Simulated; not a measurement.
KTaO₃:
```yaml
crystal:
  lattice:
    - [4.02439, 0.00000, 0.00000]
    - [0.00000, 4.02439, 0.00000]
    - [0.00000, 0.00000, 4.02439]
  atoms:
    - { symbol: K, position: [0.50000, 0.50000, 0.50000] }
    - { symbol: Ta, position: [0.00000, 0.00000, 0.00000] }
    - { symbol: O, position: [0.00000, 0.50000, 0.00000] }
    - { symbol: O, position: [0.50000, 0.00000, 0.00000] }
    - { symbol: O, position: [0.00000, 0.00000, 0.50000] }
```

Relaxed with PBE.

Problem. Give charges and volumes of the independent atoms from Bader basins, PBE (plane waves, PAW).

Solution. 

```csv
atom,Bader charge (e),Bader volume (Å³)
K1,+0.82,15.8
Ta2,+2.91,9.5
O3,-1.24,13.3
```

Space group Pm-3m (cubic perovskite). Symmetry was held in the PBE relaxation. At this level the phase is dynamically unstable (imaginary phonons). The run is not spin-polarised. Scalar-relativistic: spin–orbit coupling is off unless named, which matters more the heavier the elements.

Potentials: the later of the program's two PAW sets.
